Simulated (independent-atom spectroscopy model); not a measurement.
**Angle-resolved photoemission from 5.3 nm Rh on GaAs**

Model calculation of the angle-resolved photoelectron peak ratio of a uniform film on a substrate, with effective attenuation lengths from TPP-2M inelastic mean free paths (nominal band gaps) corrected for elastic scattering by the single-scattering albedo, Dirac-Hartree-Slater cross sections, magic-angle geometry in the dipole approximation. Angles are from the surface normal. Film Rh (11.39 g/cm³) on GaAs (5.32 g/cm³), photon energy 5414.7 eV, peaks Rh 2p3/2 (film) and As 2p3/2 (substrate).

Attenuation lengths: 2.35 nm for the film peak in the film, 3.77 nm for the substrate peak in the film and 6.23 nm in the substrate.

The ratio is R = R∞·[1 − exp(−d/(L_f cos θ))]/exp(−d/(L_s cos θ)), with L_f and L_s the first two lengths and R∞ = 4.451 the ratio of the bulk signals, which holds the third.

| emission angle (°) | film/substrate ratio |
| --- | --- |
| 0 | 16.3 |
| 10 | 16.7 |
| 20 | 18.1 |
| 30 | 20.9 |
| 40 | 26.5 |
| 45 | 31.2 |
| 50 | 38.5 |
| 55 | 50.7 |
